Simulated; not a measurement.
NaMgF$_{3}$ (cubic perovskite, Pm-3m), the unnamed program at the PBE level (PAW). The conduction-band minimum lies at Γ, with 1 equivalent valley. Second derivatives d²E/dk² of the lowest band at one valley (eV·Å²), along Cartesian directions:

| direction | d²E/dk² |
|---|---|
| [100] | 13.78 |
| [010] | 13.78 |
| [001] | 13.78 |
| [110] | 13.78 |
| [101] | 13.78 |
| [011] | 13.78 |

Problem. Find the principal effective masses, the density-of-states mass and the conductivity mass.

Solution. Off-diagonal terms follow from H_xy = H[110] − (H_xx + H_yy)/2, and m*/mₑ = 7.620 eV·Å² over each eigenvalue: 0.55, 0.55, 0.55. One valley's DOS mass (m₁m₂m₃)^(1/3) = 0.55, conductivity mass 3/(Σ 1/mᵢ) = 0.55 mₑ.

Problem. What effective density of states Nc follows at 300 K for parabolic valleys?

Solution. Nc = 2.509e19 × 1 × (0.55)^(3/2) ≈ 1.0e19 cm⁻³.

The workflow started from a Materials Project entry (that database holds measured and hypothetical structures alike); the Crystallography Open Database copy checked does not list it. COD files the formula under space group No. 62, so this cell is another polymorph or a model. Whether it is the stable phase at ambient conditions was not checked. The cell was relaxed with PBE under the symmetry of its start; whether a distortion lowers the energy is not shown.

Potentials: the later of the program's two PAW sets.

Edges and masses are those of Kohn–Sham bands, whose gap is no quasiparticle gap.
